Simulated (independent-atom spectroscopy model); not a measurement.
**X-ray reflectivity of SnO₂ / Si**

Model calculation of the specular X-ray reflectivity by Parratt recursion with Névot-Croce roughness and Henke factors; no beam divergence or background; θ is the grazing angle of incidence, not 2θ. Photon energy 17479.3 eV; layers from the top.

```tsv
layer	density (g/cm³)	thickness (nm)	roughness of its top (nm)
SnO₂	5.92	1.7	0.14
Si	2.33	substrate	0.26
```

(θ (°), log₁₀ R): (0.100, -0.03), (0.150, -1.30), (0.200, -1.73), (0.250, -2.02), (0.300, -2.24), (0.350, -2.44), (0.400, -2.61), (0.450, -2.78), (0.500, -2.93), (0.550, -3.09), (0.600, -3.24), (0.650, -3.39), (0.700, -3.55), (0.750, -3.72), (0.800, -3.88), (0.850, -4.06), (0.900, -4.25), (0.950, -4.45), (1.000, -4.65), (1.050, -4.86), (1.100, -5.06), (1.150, -5.23), (1.200, -5.34), (1.250, -5.39), (1.300, -5.39), (1.350, -5.37), (1.400, -5.34), (1.450, -5.33), (1.500, -5.33), (1.550, -5.34), (1.600, -5.36), (1.650, -5.40), (1.700, -5.44), (1.750, -5.50), (1.800, -5.56), (1.850, -5.64), (1.900, -5.72), (1.950, -5.81), (2.000, -5.91), (2.050, -6.01), (2.100, -6.11), (2.150, -6.21), (2.200, -6.31), (2.250, -6.41), (2.300, -6.49), (2.350, -6.55), (2.400, -6.61), (2.450, -6.65), (2.500, -6.68), (2.550, -6.71)

The reflectivity stays below one half from 0.15° on. Away from its ends the grid shows 1 minimum deeper than 0.02 in log₁₀ R, and log₁₀ R is -6.7 at 2.55°.
